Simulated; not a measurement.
The relaxed structure here is a generated cell of BeTe: the first start was made by a random draw of sites in a space group, and the end was not matched to a known phase here, so it may be hypothetical.

The end point of a relaxation of BeTe. Level of theory: r2SCAN (plane waves to 500 eV, PAW, scalar-relativistic).

```cif
data_Be2Te2
_chemical_formula_sum 'Be2 Te2'
_space_group_name_H-M_alt 'P 1'
_space_group_IT_number 1
_cell_length_a 7.98823
_cell_length_b 7.98823
_cell_length_c 3.05118
_cell_angle_alpha 90.000
_cell_angle_beta 90.000
_cell_angle_gamma 145.753
loop_
_space_group_symop_operation_xyz
  'x, y, z'
loop_
_atom_site_label
_atom_site_type_symbol
_atom_site_fract_x
_atom_site_fract_y
_atom_site_fract_z
_atom_site_occupancy
Be1 Be 0.77009 0.77009 0.00000 1
Be2 Be 0.22991 0.22991 0.00000 1
Te1 Te 0.63319 0.36681 0.00000 1
Te2 Te 0.36681 0.63319 0.00000 1
```

**Question.** Determine the symmetry and give the standard cell with its independent sites.

**Answer.** Space group Cmmm (No. 65); a = 4.704 Å, b = 15.268 Å, c = 3.051 Å, α = β = γ = 90.00°

| atom | site | symmetry | x | y | z |
|---|---|---|---|---|---|
| Be | 4g | 2mm | 0.2299 | 0.0000 | 0.0000 |
| Te | 4i | m2m | 0.0000 | 0.3668 | 0.0000 |

**Question.** Give the shortest distances between elements (the closest pairs, up to four, under 3.6 Å).

**Answer.** Be–Be 2.16 Å; Be–Te 2.40 Å; Te–Te 3.05 Å.

- Volume per atom: 27.39 Å³
- Band gap: zero (metallic)
- Density of states at the Fermi level: about 0.46 states/eV/atom (0.05 eV Fermi–Dirac broadening, 10×10×15 k-mesh)

No spin polarisation in the result.

The run could not lose the symmetry of its start: the end is stationary, and may be a saddle point rather than a minimum.
